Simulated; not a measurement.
**Lattice energy of solid C2H3Cl3**

All numbers below come from DFT PBE+D3(BJ), scalar-relativistic, plane waves, PAW.

Plane waves to 420 eV, a k mesh through Γ of 4×4×2 on the computed 32-atom cell and Gaussian smearing (0.02 eV); no spin polarisation.

The relaxed primitive cell holds 4 C2H3Cl3 (symmetry kept; residual pressure 0.00 GPa). Each molecule is also computed alone in a box with 9 Å or more between images, first as cut from the crystal, then relaxed.

```cif
data_structure
_symmetry_space_group_name_H-M 'P2_1/c'
_symmetry_Int_Tables_number 14
_cell_length_a 5.1218
_cell_length_b 8.5813
_cell_length_c 11.5384
_cell_angle_alpha 90.000
_cell_angle_beta 92.361
_cell_angle_gamma 90.000
_cell_volume 506.71
loop_
_atom_site_label
_atom_site_type_symbol
_atom_site_symmetry_multiplicity
_atom_site_Wyckoff_symbol
_atom_site_fract_x
_atom_site_fract_y
_atom_site_fract_z
_atom_site_occupancy
H1 H 4 e 0.94173 0.30311 0.14990 1
H2 H 4 e 0.55616 0.17865 0.32743 1
H3 H 4 e 0.72394 0.36223 0.33611 1
C1 C 4 e 0.76511 0.24218 0.17485 1
C2 C 4 e 0.73211 0.24200 0.30460 1
Cl1 Cl 4 e 0.49277 0.34635 0.10971 1
Cl2 Cl 4 e 0.77962 0.05027 0.11595 1
Cl3 Cl 4 e 0.00604 0.15069 0.37893 1
```

Question: What is the lattice energy?

Answer: -0.586 eV (-56.5 kJ/mol) a molecule against the relaxed free molecules, without zero-point or thermal terms. Free molecules keep the site symmetry that they have in the crystal, and one conformer stands for all of a formula. The molecules are strained by 0.006 eV each in the crystal, which takes 126.7 Å³ a molecule. The gap on the mesh is 4.96 eV in the crystal and 5.67 eV between the free molecule's highest filled and lowest empty level.

The start is a cell measured at 100 K (doi:10.1039/b807372d), with 124.88 Å³ a molecule; a static calculation leaves out thermal expansion, so the difference isn't the functional's error alone.

Cost: 3 runs of about 11 core-minutes in all, on Arm Neoverse V1 (shared hosts).